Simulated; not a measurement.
B:
```xyz
12
Lattice="2.4493 1.4141 4.1821 -2.4493 1.4141 4.1821 0.0000 -2.8282 4.1821" Properties=species:S:1:pos:R:3 pbc="T T T"
B     -1.5768     0.9104     2.8214
B      1.5768    -0.9104     9.7250
B      0.0000    -1.8208     2.8214
B      0.0000     1.8208     9.7250
B      1.5768     0.9104     2.8214
B     -1.5768    -0.9104     9.7250
B     -1.0032     0.5792     4.4861
B      1.0032    -0.5792     8.0603
B      0.0000    -1.1584     4.4861
B      0.0000     1.1584     8.0603
B      1.0032     0.5792     4.4861
B     -1.0032    -0.5792     8.0603
```

Relaxed with PBE. Special points in fractions of this cell's reciprocal vectors: Γ (0.000, 0.000, 0.000); T (0.500, 0.500, 0.500); H2 (0.757, 0.243, 0.500); H0 (0.500, -0.243, 0.243); L (0.500, 0.000, 0.000); S0 (0.371, -0.371, 0.000); S2 (0.629, 0.000, 0.371); F (0.500, 0.000, 0.500).

**Question.** List the band energies nearest the valence-band maximum at these points for the unnamed program at the PBE level (PAW).

**Answer.** In eV from the valence-band maximum; about four levels below and three above (degenerate sets whole), none deeper than 8.9 eV; points with the same levels are listed once.

```
k                     below           above
--  -----------------------  --------------
Γ   -1.37 -0.84 -0.84 -0.35  1.51 4.54 4.54
T    -2.99 -1.87 -1.87 0.00  2.63 2.79 2.79
H2  -2.45 -2.27 -1.91 -1.76  1.72 2.66 3.09
L   -2.68 -1.93 -1.70 -0.59  1.95 3.21 3.65
S0  -2.73 -2.37 -2.00 -1.70  1.86 2.20 3.14
F   -2.94 -2.58 -2.10 -1.91  1.47 2.68 2.83
```

Space group R-3m (α-B12). The PBE relaxation kept the symmetry of its start.

Potentials: the later of the program's two PAW sets.
